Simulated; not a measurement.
The relaxed structure here is a generated cell of Ge: the first start was made by placing the elements on the sites of a structure type, and the end was not matched to a known phase here, so it may be hypothetical. Known forms of Ge include space group No. 227.

One stationary structure of Ge. The numbers are results of r2SCAN (plane waves to 500 eV, PAW, scalar-relativistic), not measurements.

```
CELL_PARAMETERS angstrom
      2.85426     0.00000     0.00000
     -1.42713     2.47187     0.00000
      0.00000     0.00000     2.64737
ATOMIC_POSITIONS crystal
  Ge 0.00000 0.00000 0.00000
```

### Question
Determine the symmetry and give the standard cell with its independent sites.

### Answer
Space group P6/mmm (No. 191); a = 2.8543 Å, b = 2.8543 Å, c = 2.6474 Å, α = 90.00°, β = 90.00°, γ = 120.00°

```csv
atom,site,symmetry,x,y,z
Ge,1a,6/mmm,0.0000,0.0000,0.0000
```

This is the AFLOW prototype A_hP1_191_a (A_f, as in Sn).

### Question
Give the shortest distances between elements (the closest pairs, up to four, under 3.6 Å).

### Answer
Ge–Ge 2.65 Å.

The volume per atom is 18.68 Å³ and the band gap is zero (metallic). The density of states at the Fermi level is about 0.33 states/eV/atom (0.05 eV Fermi–Dirac broadening, 19×19×17 k-mesh).

No spin polarisation in the result.

The run could not lose the symmetry of its start, so the end can be a saddle point.

It was reached from a disturbed copy of a Im-3m (No. 229) cell (bcc (W type)), against which it lies -0.19 eV/atom.
